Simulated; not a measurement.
AlInSb$_{2}$ in space group P-4m2 (No. 115; Al on 1a, In on 1c, Sb on 2g) under volume change, r²SCAN (plane waves, PAW), shape and atoms relaxed at each volume.

| V (Å³/atom) | E − E(relaxed) (meV/atom) | P (GPa) | gap on the k-mesh (eV) |
|---|---|---|---|
| 29.265 | 48.0 | 5.79 | 1.03 |
| 30.230 | 20.1 | 3.53 | 1.07 |
| 31.194 | 4.8 | 1.62 | 1.10 |
| 32.159 | 0.0 | 0.00 | 0.95 |
| 33.124 | 4.2 | -1.37 | 0.74 |
| 34.089 | 16.0 | -2.52 | 0.54 |
| 35.054 | 34.2 | -3.50 | 0.36 |

Q: What does a third-order Birch–Murnaghan fit give for V₀, B₀ and B′?

A: V₀ = 32.16 Å³/atom, B₀ = 49.5 GPa, B′ = 4.6.

The workflow started from a Materials Project entry (that database holds measured and hypothetical structures alike); the Crystallography Open Database copy checked does not list it. With Al and In taken as one species the cell has the higher symmetry F-43m, so it may be an ordered model of a mixed-site phase. Its standing as an ambient phase is unchecked. The cell was relaxed with r²SCAN under the symmetry of its start; whether a distortion lowers the energy is not shown. Scalar-relativistic: spin–orbit coupling is off unless named, which matters more the heavier the elements.

Potentials: the later of the program's two PAW sets.
